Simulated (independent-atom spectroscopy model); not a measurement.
# X-ray reflectivity of In / GaAs

Simulated: specular X-ray reflectivity by Parratt recursion with Névot-Croce roughness and Henke factors; no beam divergence or background; θ is the grazing angle of incidence, not 2θ. Photon energy 8047.8 eV; layers from the top.

| layer | density (g/cm³) | thickness (nm) | roughness of its top (nm) |
| --- | --- | --- | --- |
| In | 7.26 | 3.5 | 0.53 |
| GaAs | 5.32 | substrate | 0.74 |

| θ (°) | log₁₀ R |
| --- | --- |
| 0.1 | -0.02 |
| 0.15 | -0.04 |
| 0.2 | -0.06 |
| 0.25 | -0.08 |
| 0.3 | -0.17 |
| 0.35 | -0.77 |
| 0.4 | -1.07 |
| 0.45 | -1.29 |
| 0.5 | -1.48 |
| 0.55 | -1.65 |
| 0.6 | -1.81 |
| 0.65 | -1.97 |
| 0.7 | -2.12 |
| 0.75 | -2.28 |
| 0.8 | -2.43 |
| 0.85 | -2.59 |
| 0.9 | -2.75 |
| 0.95 | -2.91 |
| 1 | -3.07 |
| 1.05 | -3.23 |
| 1.1 | -3.40 |
| 1.15 | -3.56 |
| 1.2 | -3.70 |
| 1.25 | -3.84 |
| 1.3 | -3.96 |
| 1.35 | -4.06 |
| 1.4 | -4.15 |
| 1.45 | -4.22 |
| 1.5 | -4.28 |
| 1.55 | -4.34 |
| 1.6 | -4.40 |
| 1.65 | -4.47 |
| 1.7 | -4.53 |
| 1.75 | -4.61 |
| 1.8 | -4.68 |
| 1.85 | -4.77 |
| 1.9 | -4.86 |
| 1.95 | -4.95 |
| 2 | -5.05 |
| 2.05 | -5.15 |
| 2.1 | -5.26 |
| 2.15 | -5.37 |
| 2.2 | -5.48 |
| 2.25 | -5.59 |
| 2.3 | -5.70 |
| 2.35 | -5.81 |
| 2.4 | -5.92 |
| 2.45 | -6.02 |
| 2.5 | -6.12 |
| 2.55 | -6.22 |

The reflectivity stays below one half from 0.35° on. Away from its ends the grid shows no minima deeper than 0.02 in log₁₀ R, and log₁₀ R is -6.2 at 2.55°.
